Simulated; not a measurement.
MgH2O2:
Space group P-3m1 (No. 164); a = b = 3.1901 Å, c = 4.8275 Å, α = β = 90.00°, γ = 120.00°

```csv
atom,site,symmetry,x,y,z
Mg,1a,-3m.,0.0000,0.0000,0.0000
O,2d,3m.,0.3333,0.6667,0.2156
H,2d,3m.,0.3333,0.6667,0.4162
```

Relaxed at zero pressure with the unnamed program at the PBE level (PAW).

Q: The volume is lowered by 9 % and shape and atoms relax at that volume. What pressure results, and how do the axes share the change?

A: 4.5 GPa; a -1.6 %, b -1.6 %, c -5.9 %; the energy rises by 9 meV/atom.

Q: The gap sampled on the k-mesh is 4.15 eV before. And after?

A: 4.66 eV.

Q: Give the new structure.

A: 
Space group P-3m1 (No. 164); a = b = 3.138 Å, c = 4.541 Å, α = β = 90.00°, γ = 120.00°

```csv
atom,site,symmetry,x,y,z
Mg,1a,-3m.,0.0000,0.0000,0.0000
O,2d,3m.,0.3333,0.6667,0.2291
H,2d,3m.,0.3333,0.6667,0.4424
```

The phase is kept; no other phase was compared at this pressure.

The workflow started from an entry of the Crystallography Open Database (COD), which files this formula under 2 space groups. Its standing as an ambient phase is unchecked. The PBE relaxation kept the symmetry of its start; whether a distortion lowers the energy is not shown. A crystal of weakly bound layers computed without a dispersion correction: the cell and the soft elastic constants depend strongly on that.

Potentials: the later of the program's two PAW sets.
